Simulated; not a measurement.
Here is the system:

CrN:
```yaml
crystal:
  lattice:
    - [2.97848, 0.00000, 0.00000]
    - [0.00000, 4.13811, 0.00000]
    - [0.00000, 0.00000, 5.76147]
  atoms:
    - { symbol: Cr, position: [0.50000, 0.50000, 0.86096] }
    - { symbol: Cr, position: [0.00000, 0.00000, 0.13904] }
    - { symbol: Cr, position: [0.50000, 0.50000, 0.36096] }
    - { symbol: Cr, position: [0.00000, 0.00000, 0.63904] }
    - { symbol: N, position: [0.00000, 0.50000, 0.11273] }
    - { symbol: N, position: [0.50000, 0.00000, 0.88727] }
    - { symbol: N, position: [0.50000, 0.00000, 0.38727] }
    - { symbol: N, position: [0.00000, 0.50000, 0.61273] }
```
The run is spin-polarised; directions of the spins, atom by atom: ↓ ↓ ↑ ↑ 0 0 0 0.

This is the r²SCAN-relaxed structure.

Q: All from plane-wave PAW r²SCAN, unless another level is named. Predict the smallest direct gap on the standard path.

A: 0.65 eV.

Q: Next, the hole effective mass?

A: 0.68, 0.68, 2.5 mₑ (principal values).

Q: What about the formation energy from the elements (no fitted shifts)?

A: -0.85 eV/atom.

Space group Pmmn. The first step of the workflow began from a Materials Project structure, measured or hypothetical; the Crystallography Open Database copy checked does not list it. COD files the formula under space group No. 225. Whether it is the stable phase at ambient conditions was not checked. The r²SCAN relaxation kept the symmetry of its start, as lowered by the spin order; its stability against distortions is not shown here. Spin order of the final state: antiferromagnetic, chosen from 5 collinear starts compared on coarse meshes (ties went to the first, and starts can fall back to one state), not a proven ground state. Other orbital occupations within this spin state were not tried. No Hubbard U is applied. The references are the lowest solids computed at this level, not always the standard phases (solids in place of the gases).

Potentials: the later of the program's two PAW sets.
